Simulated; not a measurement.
Given:

YN:
```cif
data_N4Y4
_chemical_formula_sum 'Y4 N4'
_space_group_name_H-M_alt 'Fm-3m'
_space_group_IT_number 225
_space_group_name_Hall '-F 4 2 3'
_cell_length_a 4.89591
_cell_length_b 4.89591
_cell_length_c 4.89591
_cell_angle_alpha 90.000
_cell_angle_beta 90.000
_cell_angle_gamma 90.000
loop_
_atom_site_label
_atom_site_type_symbol
_atom_site_symmetry_multiplicity
_atom_site_Wyckoff_symbol
_atom_site_fract_x
_atom_site_fract_y
_atom_site_fract_z
_atom_site_occupancy
Y1 Y 4 a 0.00000 0.00000 0.00000 1
N1 N 4 b 0.50000 0.50000 0.50000 1
```
(The calculation used a cell of 2 atoms; values per cell refer to that cell.)

This is the r²SCAN-relaxed structure.

Q: All from DFT-r²SCAN with PAW potentials, unless another level is named. Predict the Bader charges.

A: Y +1.97, N -1.97 e.

The r²SCAN relaxation kept the symmetry of its start. No spin polarisation was allowed.

Potentials: the earlier of the program's two PAW sets. The files were generated under PBE; for other functionals the program regenerates the frozen cores, and for LDA and PBEsol the local potential too.
